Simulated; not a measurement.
## CmHg in the CrB-type structure

Method: PBE, scalar-relativistic; collinear spin; PAW, 420 eV, 10×10×8 k-mesh, Gaussian smearing of 0.05 eV. The datasets are the program's generated set soft_2.

```cif
data_structure
_symmetry_space_group_name_H-M 'Cmcm'
_symmetry_Int_Tables_number 63
_cell_length_a 3.7600
_cell_length_b 11.9444
_cell_length_c 4.9788
_cell_angle_alpha 90.000
_cell_angle_beta 90.000
_cell_angle_gamma 90.000
_cell_volume 223.60
loop_
_atom_site_label
_atom_site_type_symbol
_atom_site_symmetry_multiplicity
_atom_site_Wyckoff_symbol
_atom_site_fract_x
_atom_site_fract_y
_atom_site_fract_z
_atom_site_occupancy
Cm1 Cm 4 c 0.50000 0.64836 0.25000 1
Hg1 Hg 4 c 0.50000 0.91733 0.25000 1
```

This is a trial structure made by placing the elements on a prototype's sites, so it needn't be the stable form.

Magnetic state: ferromagnetic, site spin moments Cm 6.86 μB.

Problem. Which orbitals carry the states at the Fermi level, and how many states are there?

Solution. Within 0.1 eV of it: Cm 6d 60 %, Cm 5f 30 % (shares among the projected shells; no valence p shell of Cm is among them). The density of states at the Fermi level is about 4 states/eV per cell, averaged over 0.3 eV.

Density of states (tetrahedra, averaged over 0.4 eV; states/eV per cell of 4 atoms; energy in eV from the Fermi level; projections on Löwdin-orthogonalised atomic orbitals, summed over sites):

| E | total | Cm 5f up | Cm 5f down | Hg 5d up | Hg 5d down | Cm 6d up |
| --- | --- | --- | --- | --- | --- | --- |
| -7.65 | 20.2 | 0.1 | 0.0 | 9.7 | 9.0 | 0.3 |
| -7.25 | 22.4 | 0.1 | 0.0 | 10.4 | 10.8 | 0.2 |
| -6.85 | 8.2 | 0.0 | 0.0 | 3.5 | 4.2 | 0.1 |
| -6.45 | 0.8 | 0.0 | 0.0 | 0.1 | 0.1 | 0.0 |
| -6.05 | 0.7 | 0.0 | 0.0 | 0.1 | 0.1 | 0.0 |
| -5.65 | 0.9 | 0.0 | 0.0 | 0.1 | 0.0 | 0.1 |
| -5.25 | 1.3 | 0.0 | 0.0 | 0.1 | 0.1 | 0.2 |
| -4.85 | 1.9 | 0.1 | 0.0 | 0.1 | 0.1 | 0.3 |
| -4.45 | 2.0 | 0.1 | 0.0 | 0.0 | 0.1 | 0.3 |
| -4.05 | 1.0 | 0.2 | 0.0 | 0.0 | 0.0 | 0.1 |
| -3.65 | 0.6 | 0.2 | 0.0 | 0.0 | 0.0 | 0.1 |
| -3.25 | 34.6 | 33.6 | 0.0 | 0.2 | 0.0 | 0.3 |
| -2.85 | 0.7 | 0.3 | 0.0 | 0.0 | 0.0 | 0.1 |
| -2.45 | 0.7 | 0.1 | 0.0 | 0.0 | 0.0 | 0.2 |
| -2.05 | 1.3 | 0.1 | 0.0 | 0.0 | 0.0 | 0.4 |
| -1.65 | 1.8 | 0.1 | 0.0 | 0.0 | 0.0 | 0.6 |
| -1.25 | 2.2 | 0.0 | 0.1 | 0.0 | 0.0 | 0.7 |
| -0.85 | 2.5 | 0.0 | 0.2 | 0.0 | 0.0 | 0.7 |
| -0.45 | 3.4 | 0.0 | 0.4 | 0.0 | 0.0 | 1.4 |
| -0.05 | 4.1 | 0.0 | 0.9 | 0.0 | 0.0 | 1.6 |
| 0.35 | 14.4 | 0.0 | 10.6 | 0.1 | 0.1 | 1.9 |
| 0.75 | 22.2 | 0.0 | 19.4 | 0.0 | 0.1 | 1.3 |
| 1.15 | 4.8 | 0.0 | 1.8 | 0.0 | 0.0 | 0.9 |
| 1.55 | 3.5 | 0.0 | 0.6 | 0.0 | 0.0 | 0.7 |
| 1.95 | 2.8 | 0.0 | 0.2 | 0.0 | 0.0 | 1.0 |
| 2.35 | 3.1 | 0.0 | 0.1 | 0.0 | 0.0 | 1.4 |
| 2.75 | 2.9 | 0.0 | 0.1 | 0.0 | 0.0 | 1.5 |
| 3.15 | 3.1 | 0.0 | 0.1 | 0.0 | 0.0 | 1.2 |
| 3.55 | 3.7 | 0.0 | 0.1 | 0.0 | 0.0 | 1.3 |
| 3.95 | 3.9 | 0.0 | 0.1 | 0.0 | 0.0 | 1.4 |
| 4.35 | 3.5 | 0.0 | 0.0 | 0.0 | 0.0 | 1.1 |
| 4.75 | 3.3 | 0.0 | 0.0 | 0.0 | 0.0 | 0.9 |
| 5.15 | 3.4 | 0.0 | 0.0 | 0.0 | 0.0 | 0.4 |
| 5.55 | 3.1 | 0.0 | 0.0 | 0.0 | 0.0 | 0.4 |
| 5.95 | 3.7 | 0.0 | 0.0 | 0.0 | 0.0 | 0.4 |

Without a U the 5f levels of Cm lie too near the Fermi level, so their share of the states there, and what hangs on it, is overstated. For elements this heavy, spin–orbit coupling would shift levels and gaps; it isn't included here. The run wasn't fully tested for a lower electronic state. Site moments are of spin, integrated over atomic spheres. The moments were started parallel, and the real magnetic order may be another.

Run time: the run behind this (4 atoms in its input, 2 SCF iterations) took 7.3 min of wall time on 2 threads (processor not recorded). The program was a development build.
